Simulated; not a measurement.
BeSe (wurtzite, P6_3mc) under volume change, plane-wave PAW PBEsol, shape and atoms relaxed at each volume.

```json
[
 {"V (Å³/atom)": "15.358", "E − E(relaxed) (meV/atom)": "39.4", "P (GPa)": "8.97", "gap on the k-mesh (eV)": "2.71"},
 {"V (Å³/atom)": "15.864", "E − E(relaxed) (meV/atom)": "16.6", "P (GPa)": "5.53", "gap on the k-mesh (eV)": "2.85"},
 {"V (Å³/atom)": "16.370", "E − E(relaxed) (meV/atom)": "4.0", "P (GPa)": "2.56", "gap on the k-mesh (eV)": "2.98"},
 {"V (Å³/atom)": "16.877", "E − E(relaxed) (meV/atom)": "0.0", "P (GPa)": "0.00", "gap on the k-mesh (eV)": "3.09"},
 {"V (Å³/atom)": "17.383", "E − E(relaxed) (meV/atom)": "[?]", "P (GPa)": "[?]", "gap on the k-mesh (eV)": "[?]"},
 {"V (Å³/atom)": "17.889", "E − E(relaxed) (meV/atom)": "13.7", "P (GPa)": "-4.12", "gap on the k-mesh (eV)": "3.22"},
 {"V (Å³/atom)": "18.395", "E − E(relaxed) (meV/atom)": "[?]", "P (GPa)": "[?]", "gap on the k-mesh (eV)": "[?]"}
]
```

Q: Some entries are withheld; supply them.

A: 
- 18.395, E − E(relaxed) (meV/atom): 29.4
- 18.395, P (GPa): -5.77
- 18.395, gap on the k-mesh (eV): 3.23
- 17.383, E − E(relaxed) (meV/atom): 3.6
- 17.383, P (GPa): -2.21
- 17.383, gap on the k-mesh (eV): 3.18

Q: What does a third-order Birch–Murnaghan fit give for V₀, B₀ and B′?

A: V₀ = 16.88 Å³/atom, B₀ = 79.2 GPa, B′ = 3.9.

Q: How does the gap respond to pressure, on average over the whole volume range?

A: dE_g/d ln V ≈ 2.9 eV, so dE_g/dP = −(dE_g/d ln V)/B₀ ≈ -36 meV/GPa (for the gap sampled on this mesh). The response isn't linear: the gap changes faster under compression and levels off under expansion.

The start of the workflow was typed in or built on a structure type; neither database checked (COD, Materials Project) lists it. COD files the formula under space group No. 216. Whether it is the stable phase at ambient conditions was not checked. The cell was relaxed with PBEsol under the symmetry of its start; whether a distortion lowers the energy is not shown. Scalar-relativistic: spin–orbit coupling is off unless named, which matters more the heavier the elements.

Potentials: the later of the program's two PAW sets.
